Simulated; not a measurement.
Bi (space group Cmcm)

```
Bi
1.0
    2.31326    -2.29423     0.00000
    2.31326     2.29423     0.00000
    0.00000     0.00000     6.47128
Bi
2
Cartesian
  2.31326  -0.15529   4.85346
  2.31326   0.15529   1.61782
```

The slice is a (110) plane (indices of the conventional cell) through the point (0.466, 0.534, 0.250) (fractional), spanned by u = [100] and v = [001] in vectors of this cell: u (3.26 Å) and v (6.47 Å, at 90° to u). It covers one period; positions are fractions (u, v).

Level of theory: r2SCAN (plane waves to 500 eV, PAW, scalar-relativistic). k mesh 14×14×7. These are valence fields of a PAW run, semicore shells included where kept as valence: close to a nucleus they are smooth pseudo fields. Bi was relaxed with its symmetry unable to fall. Spin-orbit coupling is left out, though Bi is heavy. The relaxation of Bi began in P2_1/m and ended in this group. This structure of Bi comes from the Materials Project and wasn't matched to a measured cell, so whether it has been observed is unchecked; the measured ambient cells at hand have space group No. 166.

### Question
What is the ELF at the midpoint of the shortest Bi–Bi line in this plane (3.26 Å)?

### Answer
0.43.

### Question
What is the valence density on the shortest Bi–Bi line in this plane (3.26 Å), at its midpoint?

### Answer
0.21 e/Å³.

### Question
Sketch the electrostatic potential energy of an electron, from the cell's mean on this plane as a map.

### Answer
```
|xxxxxxxx0044664400xxxxxx|
|xxxxxxxx0055775500xxxxxx|
|xxxxxx00447788774400xxxx|
|000000336688998877330000|
|334455778899999988775544|
|666666778899999999887766|
|443344667799999999887755|
|000000115577889988663300|
|xxxxxx0000557788773300xx|
|xxxxxxxx002266775500xxxx|
|xxxxxxxxxx0055663300xxxx|
|xxxxxxxxxx0044663300xxxx|
|xxxxxxxxxx0055663300xxxx|
|xxxxxxxx002266775500xxxx|
|xxxxxx0000557788773300xx|
|000000115577889988663300|
|443344667799999999887755|
|666666778899999999887766|
|334455778899999988775544|
|000000336688998877330000|
|xxxxxx00447788774400xxxx|
|xxxxxxxx0055775500xxxxxx|
|xxxxxxxx0044664400xxxxxx|
|xxxxxxxx0033663300xxxxxx|
```
Scale: ten equal steps from 0.00 (start of '0') to 8.90 (end of '9'), in the order '0123456789'. Values: electrostatic potential energy of an electron, from the cell's mean, in eV. The map has 12 points along u (two characters each, u = 0 at the left) and 24 along v (v = 0 in the bottom row). Points within 1 Å of a nucleus are blanked (x), as the pseudised field means little there. Values under 0 eV are set to 0. The zero, the cell's mean, hangs on the PAW cores.
